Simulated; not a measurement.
## Mg2BeS3 and its competing phases

Computed with DFT PBE, scalar-relativistic, plane waves, PAW. Settings: cutoff 420 eV, Γ-centred meshes spaced at most about 0.3 Å⁻¹ (2π included), Gaussian smearing. No spin polarisation.

The zero of energy is the elements' standard structures at the same level; no fitted shifts are applied.

All energies are static (0 K, no zero-point motion). Weakly bound directions are ill-defined at this level, which has no dispersion term (Mg2BeS3 Pmm2). The reference form of S is held partly by dispersion forces, which this level lacks.

The competitors are the elements and 8 reference phases of this chemical system (from databases or known types: BeS, MgBe, MgBe13, MgBe3, MgBeS2, MgS, MgS2, MgS3), relaxed at the same level; other known phases may be missing.

The candidate was reached from: Nd2In3Ni type (Pmm2).

```xyz
6
Lattice="3.5344 0.0000 0.0000 0.0000 3.5479 0.0000 0.0000 0.0000 12.2078" Properties=species:S:1:pos:R:3 pbc="T T T"
Mg    1.7672    0.0000    1.1643
Mg    0.0000    0.0000    6.3113
Be    1.7672    1.7740    7.6492
S     0.0000    1.7740    1.2324
S     0.0000    1.7740    8.5605
S     1.7672    1.7740    5.6017
```

Task: Where does it stand against these competitors?

Result: Not stable. Its formation energy is -0.951 eV/atom. The lowest competing mixture at this composition is this:

```csv
phase,space group,source,share of atoms,ΔE_f (eV/atom)
BeS,F-43m (No. 216),COD,0.3333,-1.070
MgS,Fm-3m (No. 225),textbook type,0.6667,-1.444
```

The mixture lies at -1.319 eV/atom, and the candidate lies 0.37 eV/atom above it. The candidate matches no cell in the subsets of the Crystallography Open Database and the Materials Project at hand. A phase this far over the hull is unlikely to be made.
